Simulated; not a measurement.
PbS (rock salt, Fm-3m) at seven volumes, LDA (plane waves, PAW), shape and atoms relaxed at each. One row is withheld.

| V (Å³/atom) | P (GPa) |
|---|---|
| 22.711 | 7.45 |
| 23.459 | 4.56 |
| 24.208 | 2.10 |
| 24.957 | 0.00 |
| 25.705 | -1.80 |
| 26.454 | -3.33 |
| 27.203 | ? |

**Question.** Fit the shown pressures and predict the withheld one.

**Answer.** Third-order Birch–Murnaghan: P = (3/2)B₀(x^(7/2) − x^(5/2))[1 + (3/4)(B′ − 4)(x − 1)] with x = (V₀/V)^(2/3). Least squares on the six rows gives V₀ = 24.956 Å³/atom, B₀ = 64.66 GPa, B′ = 4.25. At V = 27.203, x = 0.9441 and P = -4.64 GPa. The run itself gave -4.64 GPa.

The cell was relaxed with LDA under the symmetry of its start. A phonon run at the zero-pressure volume on an 8×8×8 k-mesh gave imaginary optical modes at Γ (about 47i cm⁻¹). The computed gap there is only 0.07 eV and convergence with the mesh was not tested, so these modes don't show that rock salt is unstable at this level. Scalar-relativistic: spin–orbit coupling is off unless named, which matters more the heavier the elements.

Potentials: the earlier of the program's two PAW sets. The files were generated under PBE; for other functionals the program regenerates the frozen cores, and for LDA and PBEsol the local potential too.
